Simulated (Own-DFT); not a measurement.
# A change of arrangement and its cost: As24Ga24, 48 atoms

These are calculations, not measurements. They come from Own-DFT, an in-house plane-wave density functional program, since retired, whose code no person has reviewed. Each row is one single-point run on a periodic cell that was not relaxed, without spin or spin-orbit coupling.

Settings of every run: PBE; PseudoDojo norm-conserving scalar-relativistic files; cutoff 42 hartree; 4 x 4 x 2 k mesh centred on Gamma; Fermi-Dirac smearing of 0.1 eV.

Known limits, some of them of some rows only: forces on such cells moved up to 12 meV/angstrom on a denser k mesh; forces on such cells passed a denser k mesh, each cell not checked; stress not checked against mesh or cutoff.

All cells hold the same atoms in the same cell, with vectors in Å (5.653, -5.653, 0.000); (0.000, 5.653, -5.653); (11.307, 11.307, 11.307); where a plane is slipped, the third vector is tilted by the slip. Every atom was moved at random from its ideal site; u is the rms move along one axis. E is the free energy of the cell above the lowest run. The arrangements:

- A: twinned zincblende GaAs
- B: zincblende GaAs, one glide plane slipped by 0.65 of a partial step (1.50 Å)
- C: zincblende GaAs, one glide plane slipped by 0.80 of a partial step (1.85 Å)
- D: zincblende GaAs, one glide plane slipped by 1.00 of a partial step (2.31 Å)

```
arrangement   u (Å)  E (eV)
          A  0.0268   0.000
          A  0.0298   0.160
          A  0.0315   0.274
          A  0.0507   1.350
          A  0.0577   2.066
          A  0.0580   2.053
          B  0.0292   5.304
          B  0.0300   5.907
          B  0.0324   5.408
          B  0.0602   8.548
          B  0.0603   7.396
          B  0.0615   7.316
          C  0.0282   2.697
          C  0.0301   2.641
          C  0.0313   2.347
          C  0.0608   5.348
          C  0.0626   4.496
          C  0.0661   4.590
          D  0.0291   0.126
          D  0.0316   0.143
          D  0.0320   0.190
          D  0.0591   2.549
          D  0.0591   2.006
          D  0.0609   2.301
```

Question: once the cost of the random moves is taken out, how do the arrangements rank?

## Worked answer

Fit E = a + b u², with one b for all and one a for each arrangement, and with residuals divided by u², since the noise grows with the moves. Then b = 761 eV/Å², the scatter at u = 0.04 Å is 0.28 eV, and against A:

- B: 5.37 ± 0.12 eV (higher)
- C: 2.43 ± 0.12 eV (higher)
- D: -0.04 ± 0.13 eV (not told apart from A)

These are energies of unrelaxed cells. Relaxing the atoms lowers the strained arrangements most, so the gaps would shrink and small ones could change sign.
